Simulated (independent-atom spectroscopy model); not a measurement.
## X-ray reflectivity of SnO₂ / HfN / SrTiO₃ / Si / SiC

Simulated: specular X-ray reflectivity by Parratt recursion with Névot-Croce roughness and Henke factors; no beam divergence or background; θ is the grazing angle of incidence, not 2θ. Photon energy 6930.3 eV; layers from the top.

| layer | density (g/cm³) | thickness (nm) | roughness of its top (nm) |
| --- | --- | --- | --- |
| SnO₂ | 6.39 | 8.96 | 0.71 |
| HfN | 13 | 5.28 | 0.77 |
| SrTiO₃ | 5.09 | 11.6 | 0.38 |
| Si | 2.32 | 4.18 | 0.41 |
| SiC | 3.21 | substrate | 0.98 |

```
θ (°)  log₁₀ R
 0.09    -0.02
 0.13    -0.03
 0.17    -0.04
 0.21    -0.06
 0.25    -0.07
 0.29    -0.09
 0.33    -0.12
 0.37    -0.17
 0.41    -0.26
 0.45    -0.46
 0.49    -0.86
 0.53    -1.40
 0.57    -1.37
 0.61    -1.05
 0.65    -1.01
 0.69    -1.17
 0.73    -1.41
 0.77    -1.63
 0.81    -1.88
 0.85    -2.32
 0.89    -2.78
 0.93    -2.55
 0.97    -2.42
 1.01    -2.55
 1.05    -2.90
 1.09    -3.38
 1.13    -3.58
 1.17    -3.60
 1.21    -3.59
 1.25    -3.31
 1.29    -3.03
 1.33    -2.90
 1.37    -2.94
 1.41    -3.14
 1.45    -3.49
 1.49    -3.85
 1.53    -3.92
 1.57    -3.87
 1.61    -3.78
 1.65    -3.61
```

The reflectivity stays below one half from 0.45° on. Away from its ends the grid shows 4 minima deeper than 0.02 in log₁₀ R, and log₁₀ R is -3.6 at 1.65°.
